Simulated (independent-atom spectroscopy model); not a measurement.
# X-ray reflectivity of Ga₂O₃ / CoSi₂ / Al₂O₃

Calculated: specular X-ray reflectivity by Parratt recursion with Névot-Croce roughness and Henke factors; no beam divergence or background; θ is the grazing angle of incidence, not 2θ. Photon energy 10000 eV; layers from the top.

| layer | density (g/cm³) | thickness (nm) | roughness of its top (nm) |
| --- | --- | --- | --- |
| Ga₂O₃ | 5.57 | 4.42 | 0.76 |
| CoSi₂ | 4.9 | 2.27 | 0.21 |
| Al₂O₃ | 3.95 | substrate | 0.65 |

(θ (°), log₁₀ R): (0.100, -0.01), (0.150, -0.01), (0.200, -0.02), (0.250, -0.51), (0.300, -0.97), (0.350, -1.33), (0.400, -1.67), (0.450, -2.03), (0.500, -2.40), (0.550, -2.78), (0.600, -3.10), (0.650, -3.29), (0.700, -3.37), (0.750, -3.43), (0.800, -3.52), (0.850, -3.65), (0.900, -3.82), (0.950, -4.03), (1.000, -4.27), (1.050, -4.52), (1.100, -4.75), (1.150, -4.91), (1.200, -5.01), (1.250, -5.10), (1.300, -5.21), (1.350, -5.36), (1.400, -5.57), (1.450, -5.85), (1.500, -6.22), (1.550, -6.64), (1.600, -6.90), (1.650, -6.80), (1.700, -6.65), (1.750, -6.59), (1.800, -6.60), (1.850, -6.67), (1.900, -6.79), (1.950, -6.97), (2.000, -7.18), (2.050, -7.44), (2.100, -7.72), (2.150, -8.01), (2.200, -8.22), (2.250, -8.31), (2.300, -8.30), (2.350, -8.28), (2.400, -8.27), (2.450, -8.28), (2.500, -8.30), (2.550, -8.34)

The reflectivity stays below one half from 0.25° on. Away from its ends the grid shows 2 minima deeper than 0.02 in log₁₀ R, and log₁₀ R is -8.3 at 2.55°.
